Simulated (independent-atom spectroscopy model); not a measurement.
Simulated: angle-resolved photoelectron peak ratio of a uniform film on a substrate, with effective attenuation lengths from TPP-2M inelastic mean free paths (nominal band gaps) corrected for elastic scattering by the single-scattering albedo, Dirac-Hartree-Slater cross sections, magic-angle geometry in the dipole approximation. Angles are from the surface normal. Film TiN (4.69 g/cm³) on SrTiO₃ (5.12 g/cm³), photon energy 1486.7 eV, peaks N 1s (film) and O 1s (substrate).

Attenuation lengths: 1.79 nm for the film peak in the film, 1.61 nm for the substrate peak in the film and 1.58 nm in the substrate.

Question: The model is R = R∞·[1 − exp(−d/(L_f cos θ))]/exp(−d/(L_s cos θ)), with L_f and L_s the lengths of the film and substrate peaks in the film, and R∞ = 0.6324 the ratio of the two bulk signals. How thick is the film?

| emission angle (°) | film/substrate ratio |
| --- | --- |
| 0 | 4.79 |
| 10 | 4.98 |
| 20 | 5.62 |
| 30 | 7.00 |
| 40 | 10.0 |
| 45 | 12.9 |
| 50 | 17.8 |
| 55 | 27.3 |

Answer: d = 3.5 nm. At normal emission 1 − exp(−d/L_f) = 0.858 and exp(−d/L_s) = 0.113, which gives R ≈ 4.79.
